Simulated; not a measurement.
K2Sn2O3 in space group I2_13 (No. 199; K on 8a, Sn on 8a, O on 12b) at seven volumes, the unnamed program at the LDA level (PAW), shape and atoms relaxed at each. One row is withheld.

```
V (Å³/atom)  P (GPa)
-----------  -------
17.406             ?
17.980          2.25
18.554          1.02
19.128          0.00
19.702         -0.85
20.275         -1.55
20.849         -2.11
```

Task: Fit the shown pressures and predict the withheld one.

Result: P = (3/2)B₀(x^(7/2) − x^(5/2))[1 + (3/4)(B′ − 4)(x − 1)] with x = (V₀/V)^(2/3). Least squares on the six rows gives V₀ = 19.125 Å³/atom, B₀ = 30.9 GPa, B′ = 5.37. At V = 17.406, x = 1.0648 and P = 3.75 GPa. The run itself gave 3.71 GPa.

The first step of the workflow began from a Materials Project structure, measured or hypothetical; the Crystallography Open Database copy checked does not list it. COD files the formula under space group No. 166, so this cell is another polymorph or a model. Its standing as an ambient phase is unchecked. Symmetry was held in the LDA relaxation; its stability against distortions is not shown here. Scalar-relativistic: spin–orbit coupling is off unless named, which matters more the heavier the elements.

Potentials: the later of the program's two PAW sets.
